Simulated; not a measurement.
Energies of structures of MgO at several levels, each column relative to the first row (Fm-3m, cF8, rock salt type, non-magnetic), in eV/atom. Geometries are relaxed with PBEsol (plane waves to 420 eV, PAW, scalar-relativistic) unless a column says relaxed; all runs are the program, PAW (cutoffs: HSE06 on this geometry 420 eV, r2SCAN on this geometry 500 eV). Columns compare only within themselves.

| structure | PBEsol | HSE06 on this geometry | r2SCAN on this geometry |
|---|---|---|---|
| Fm-3m, cF8, rock salt type, non-magnetic | 0.000 | 0.00 | 0.000 |
| P6₃/mmc, hP4, h-BN type, non-magnetic | +0.065 | [?] | +0.062 |
| P6₃/mmc, hP8, AFLOW prototype AB_hP8_194_ad_f (B_i, as in TiAs), non-magnetic | +0.078 | [?] | – |
| P6₃mc, hP4, wurtzite type, non-magnetic | +0.116 | [?] | +0.114 |
| P6₃mc, hP8, AFLOW prototype AB_hP8_186_ab_ab (B5, as in SiC), non-magnetic | +0.136 | [?] | – |
| P6₃/mmc, hP4, NiAs type, non-magnetic | +0.152 | [?] | – |
| R3m, hR6, AFLOW prototype AB_hR6_160_b_b (B13, as in NiS), non-magnetic | +0.299 | [?] | – |
| P-6m2, hP2, AFLOW prototype AB_hP2_187_d_a (B_h, as in WC), non-magnetic | +0.342 | [?] | – |
| Pm-3m, cP2, CsCl type, non-magnetic | +0.738 | [?] | – |

Some entries are withheld; supply them.


- P6₃/mmc, hP4, h-BN type, non-magnetic, HSE06 on this geometry: +0.05
- P6₃/mmc, hP8, AFLOW prototype AB_hP8_194_ad_f (B_i, as in TiAs), non-magnetic, HSE06 on this geometry: +0.08
- P6₃mc, hP4, wurtzite type, non-magnetic, HSE06 on this geometry: +0.09
- P6₃mc, hP8, AFLOW prototype AB_hP8_186_ab_ab (B5, as in SiC), non-magnetic, HSE06 on this geometry: +0.11
- P6₃/mmc, hP4, NiAs type, non-magnetic, HSE06 on this geometry: +0.16
- R3m, hR6, AFLOW prototype AB_hR6_160_b_b (B13, as in NiS), non-magnetic, HSE06 on this geometry: +0.31
- P-6m2, hP2, AFLOW prototype AB_hP2_187_d_a (B_h, as in WC), non-magnetic, HSE06 on this geometry: +0.37
- Pm-3m, cP2, CsCl type, non-magnetic, HSE06 on this geometry: +0.80

At HSE06 on this geometry the lowest of those computed is still Fm-3m, cF8, rock salt type, non-magnetic. At r2SCAN on this geometry the lowest of those computed is still Fm-3m, cF8, rock salt type, non-magnetic. HSE06 energies come from a coarser k-mesh.

Probably no minimum, since a slightly shaken restart fell lower: Pm-3m, cP2, CsCl type, non-magnetic (by 0.59 eV/atom, to the NiAs type, P6₃/mmc). 2 runs with a doubtful electronic state, a coarser numerical grid, an end not at rest or a source that can't be used are left out. 2 generated cells of layers, chains or molecules, poorly bound without dispersion, are left out. Each run could gain symmetry but not lose that of its start, so entries can be saddle points. From databases, or of a type measured for this composition: Fm-3m, cF8, rock salt type, non-magnetic; P6₃/mmc, hP4, h-BN type, non-magnetic; P6₃mc, hP4, wurtzite type, non-magnetic; the others are generated cells (placed on structure types, drawn at random, substituted or restacked) that were not matched to a known phase here. Each structure is listed in the lowest spin state found for it. Static energies at zero pressure. No spin polarisation in the result.
